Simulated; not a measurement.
Sn$_{2}$Ru:
```
Sn2Ru
1.0
   -3.19002     3.19002     2.88473
    3.19002    -3.19002     2.88473
    3.19002     3.19002    -2.88473
Sn Ru
4 2
Direct
  0.66356   0.16356   0.82712
  0.16356   0.33644   0.50000
  0.33644   0.83644   0.17288
  0.83644   0.66356   0.50000
  0.25000   0.25000   0.00000
  0.75000   0.75000   0.00000
```

Relaxed with r²SCAN. Special points in fractions of this cell's reciprocal vectors: Γ (0.000, 0.000, 0.000); X (0.000, 0.000, 0.500); M (-0.500, 0.500, 0.500); Z (0.454, 0.454, -0.454); Z0 (-0.454, 0.546, 0.454); P (0.250, 0.250, 0.250); N (0.000, 0.500, 0.000).

**Question.** List the band energies nearest the Fermi level at these points for the unnamed program at the r²SCAN level (PAW).

**Answer.** In eV from the Fermi level; about four levels below and three above (degenerate sets whole), none deeper than 8.9 eV; points with the same levels are listed once.

| k | below | above |
|---|---|---|
| Γ | -1.02 -0.64 -0.28 -0.28 | 1.63 1.63 1.84 |
| X | -1.00 -1.00 -0.64 -0.27 | 2.36 2.39 2.55 |
| M | -0.65 -0.60 -0.60 -0.01 | 1.72 1.75 3.31 3.31 |
| Z | -1.23 -0.63 -0.63 -0.63 | 0.13 1.48 1.77 |
| P | -1.59 -1.59 -0.54 -0.54 | 2.21 2.21 2.64 2.64 |
| N | -0.97 -0.97 -0.26 -0.26 | 1.00 1.00 2.56 2.56 |

Space group I4/mcm. The workflow started from an entry of the Crystallography Open Database (COD). Its standing as an ambient phase is unchecked. The r²SCAN relaxation kept the symmetry of its start; whether a distortion lowers the energy is not shown. The run is not spin-polarised. Scalar-relativistic: spin–orbit coupling is off unless named, which matters more the heavier the elements.

Potentials: the later of the program's two PAW sets.
